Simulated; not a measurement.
Here is the system:

AlN:
```
AlN
1.0
    0.00000     2.02262     2.02262
    2.02262     0.00000     2.02262
    2.02262     2.02262     0.00000
Al N
1 1
Direct
  0.50000   0.50000   0.50000
  0.00000   0.00000   0.00000
```

This is the PBEsol-relaxed structure.

All from DFT-PBEsol with PAW potentials, unless another level is named. Give the Born charges (a third of the trace).

Al +2.97, N -2.97 e.

What about the electronic dielectric constant ε∞ (DFPT)?

5.17.

Space group Fm-3m (rock salt). This is a known high-pressure phase of the composition, computed here at zero pressure and temperature. The cell was relaxed with PBEsol under the symmetry of its start; whether a distortion lowers the energy is not shown.

Potentials: the later of the program's two PAW sets.
